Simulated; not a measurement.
With PBE in a plane-wave PAW code, AlN in the hexagonal phase (P6_3mc; Pearson symbol hP12) relaxes to a = 3.118 Å, c = 15.199 Å. Al on 2a has 4 nearest neighbours from 1.90 Å (tetrahedral); Al on 2b has 4 nearest neighbours from 1.90 Å (tetrahedral); Al on 2b has 4 nearest neighbours from 1.91 Å (tetrahedral); N on 2a has 4 nearest neighbours from 1.90 Å (tetrahedral). Its formation energy from the elements is -1.35 eV/atom, with no fitted shifts.

The Kohn–Sham gap is 3.80 eV (indirect). The valence maximum lies at Γ and the conduction minimum at M (3 equivalent valleys). HSE06 on the same cell gives 5.04 eV. Electrons at the band edge weigh 0.38, 0.54, 0.99 mₑ (principal values). The hole mass is 0.24, 4.6, 4.6 mₑ (principal values).

The bulk modulus is 1930 kbar. The relaxed-ion elastic constants in GPa are C11 = 368, C12 = 135, C13 = 80.6, C33 = 408, C44 = 105. The elastic constants imply a Debye temperature near 921 K. Perturbation theory gives ε∞ = 4.58 (xx = yy), 4.68 (zz). Letting the ions move raises it to ε0 = 8.55 (xx = yy), 9.04 (zz). Born charges are Al +2.53 to +2.59, N -2.56 to -2.55 e. The phonon dispersion is stable (no imaginary branch). Without the LO–TO term the highest mode at Γ lies at 844 cm⁻¹. Bader charges are Al +2.42 to +2.43, N -2.43 to -2.42 e.

A made-up cell: these elements were put on the sites of a structure type. Its sites differ from those of the usual phase in this space group: another stacking or structure type. The cell was relaxed with PBE under the symmetry of its start. The references are the lowest solids computed at this level, not always the standard phases (solids in place of the gases).

Potentials: the later of the program's two PAW sets.
